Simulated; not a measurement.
## ThTe in the CrB-type structure

The computed numbers are results of PBEsol, scalar-relativistic (no spin polarisation) in a plane-wave PAW code at 420 eV, 8×8×6 k-mesh, Gaussian smearing of 0.05 eV; PAW files: the program's generated set soft_2.

Space group Cmcm (No. 63). a = 3.785 Å, b = 11.713 Å, c = 5.176 Å, α = 90.00°, β = 90.00°, γ = 90.00°
```tsv
atom	site	symmetry	x	y	z
Th	4c	m2m	0.5000	0.6266	0.2500
Te	4c	m2m	0.5000	0.8975	0.2500
```

This is a trial structure; measured cells of the compound in the Crystallography Open Database are in space group Pm-3m.

Cell and atoms are those of this level's equilibrium.

The run used a cell of 4 atoms; the mesh refers to it.

| Property | Result |
| --- | --- |
| Volume | 28.68 Å³/atom |
| f electrons (orthogonalised atomic orbitals) | Th 0.55 |
| Pressure derivative B0′ | 4.7 |

(1) Estimate the bulk modulus (Birch–Murnaghan) at this level of theory (PBEsol).

(2) What does PBEsol give for the band gap?

(3) What does PBEsol give for the formation energy from the elements (0 K, uncorrected)?

Answers:

(1) 89 GPa.

(2) zero (metallic).

(3) -1.05 eV/atom.

A formal count (Th⁴⁺, Te²⁻) leaves 2 electrons a formula unit beyond the anions' closed shells. They go into the bands above the anion p states, which fits the metal found.

No spin–orbit coupling, a notable omission for heavy elements.

Wall times with 4 atoms in the input, where recorded: PBEsol fixed-volume relaxation (4 runs), 19 to 22 s each; PBEsol single point, 23 s. They ran on 4 threads of Arm Neoverse V2. Launch command: `dft run input.yaml --threads 4 --pin off --max-ram 4096MiB --backend cpu --events-out ev --progress --plain --runs-dir out`. This isn't a like-for-like benchmark. The hosts were shared, so the times are rough. The program was a development build.
